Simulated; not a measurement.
With the unnamed program at the PBE level (PAW), C in the hexagonal phase (P6_3/mmc; C on 4f, C on 4f, C on 4e) relaxes to a = 2.520 Å, c = 12.429 Å. C on 4f has 4 nearest neighbours from 1.55 Å (tetrahedral); C on 4f has 4 nearest neighbours from 1.54 Å (tetrahedral); C on 4e has 4 nearest neighbours from 1.55 Å (tetrahedral).

It is gapped at this level: 4.42 eV (indirect). The valence maximum lies at Γ and the conduction minimum on the Γ–M line, 73 % of the way from Γ (6 equivalent valleys).

An equation-of-state fit gives a bulk modulus of 4330 kbar.

The workflow started from a Materials Project entry (that database holds measured and hypothetical structures alike). Its sites differ from those of the usual phase in this space group: another stacking or structure type. The PBE relaxation kept the symmetry of its start; its stability against distortions is not shown here.

Potentials: the later of the program's two PAW sets.
